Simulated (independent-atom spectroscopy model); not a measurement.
## X-ray reflectivity of NbN / La₂O₃ / InP

Calculated: specular X-ray reflectivity by Parratt recursion with Névot-Croce roughness and Henke factors; no beam divergence or background; θ is the grazing angle of incidence, not 2θ. Photon energy 6930.3 eV; layers from the top.

```tsv
layer	density (g/cm³)	thickness (nm)	roughness of its top (nm)
NbN	7.42	5.78	0.76
La₂O₃	5.63	20.4	0.96
InP	4.81	substrate	0.78
```

(θ (°), log₁₀ R): (0.090, -0.01), (0.130, -0.02), (0.170, -0.03), (0.210, -0.04), (0.250, -0.05), (0.290, -0.08), (0.330, -0.12), (0.370, -0.23), (0.410, -0.43), (0.450, -0.61), (0.490, -0.77), (0.530, -0.97), (0.570, -1.18), (0.610, -1.34), (0.650, -1.52), (0.690, -1.75), (0.730, -1.99), (0.770, -2.18), (0.810, -2.36), (0.850, -2.60), (0.890, -2.87), (0.930, -3.01), (0.970, -3.05), (1.010, -3.14), (1.050, -3.25), (1.090, -3.27), (1.130, -3.23), (1.170, -3.25), (1.210, -3.34), (1.250, -3.44), (1.290, -3.49), (1.330, -3.53), (1.370, -3.61), (1.410, -3.76), (1.450, -3.91), (1.490, -4.01), (1.530, -4.09), (1.570, -4.23), (1.610, -4.42), (1.650, -4.59), (1.690, -4.67), (1.730, -4.74), (1.770, -4.88), (1.810, -5.04), (1.850, -5.11), (1.890, -5.10), (1.930, -5.14), (1.970, -5.25), (2.010, -5.37), (2.050, -5.41)

The reflectivity stays below one half from 0.41° on. Away from its ends the grid shows 1 minimum deeper than 0.02 in log₁₀ R, and log₁₀ R is -5.4 at 2.05°.
